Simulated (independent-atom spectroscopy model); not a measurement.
## X-ray reflectivity of Cu / Al₂O₃

Simulated: specular X-ray reflectivity by Parratt recursion with Névot-Croce roughness and Henke factors; no beam divergence or background; θ is the grazing angle of incidence, not 2θ. Photon energy 8047.8 eV; layers from the top.

```
layer  density (g/cm³)  thickness (nm)  roughness of its top (nm)
   Cu             8.42            14.6                       0.91
Al₂O₃             3.95       substrate                       0.49
```

| θ (°) | log₁₀ R |
| --- | --- |
| 0.1 | -0.01 |
| 0.15 | -0.01 |
| 0.2 | -0.01 |
| 0.25 | -0.02 |
| 0.3 | -0.03 |
| 0.35 | -0.08 |
| 0.4 | -0.26 |
| 0.45 | -0.92 |
| 0.5 | -2.04 |
| 0.55 | -1.49 |
| 0.6 | -1.55 |
| 0.65 | -1.98 |
| 0.7 | -2.91 |
| 0.75 | -2.88 |
| 0.8 | -2.47 |
| 0.85 | -2.48 |
| 0.9 | -2.79 |
| 0.95 | -3.53 |
| 1 | -4.41 |
| 1.05 | -3.45 |
| 1.1 | -3.27 |
| 1.15 | -3.39 |
| 1.2 | -3.81 |
| 1.25 | -4.91 |
| 1.3 | -4.73 |
| 1.35 | -4.12 |
| 1.4 | -4.02 |
| 1.45 | -4.19 |
| 1.5 | -4.64 |
| 1.55 | -5.39 |
| 1.6 | -5.09 |
| 1.65 | -4.76 |
| 1.7 | -4.73 |
| 1.75 | -4.91 |
| 1.8 | -5.27 |
| 1.85 | -5.59 |
| 1.9 | -5.50 |
| 1.95 | -5.36 |
| 2 | -5.38 |
| 2.05 | -5.54 |
| 2.1 | -5.78 |
| 2.15 | -5.95 |
| 2.2 | -5.95 |
| 2.25 | -5.93 |
| 2.3 | -5.99 |
| 2.35 | -6.12 |
| 2.4 | -6.27 |
| 2.45 | -6.39 |
| 2.5 | -6.44 |
| 2.55 | -6.49 |
| 2.6 | -6.56 |
| 2.65 | -6.67 |
| 2.7 | -6.79 |
| 2.75 | -6.88 |
| 2.8 | -6.96 |
| 2.85 | -7.03 |
| 2.9 | -7.12 |
| 2.95 | -7.22 |
| 3 | -7.32 |
| 3.05 | -7.42 |

The reflectivity stays below one half from 0.45° on. Away from its ends the grid shows 6 minima deeper than 0.02 in log₁₀ R, and log₁₀ R is -7.4 at 3.05°.
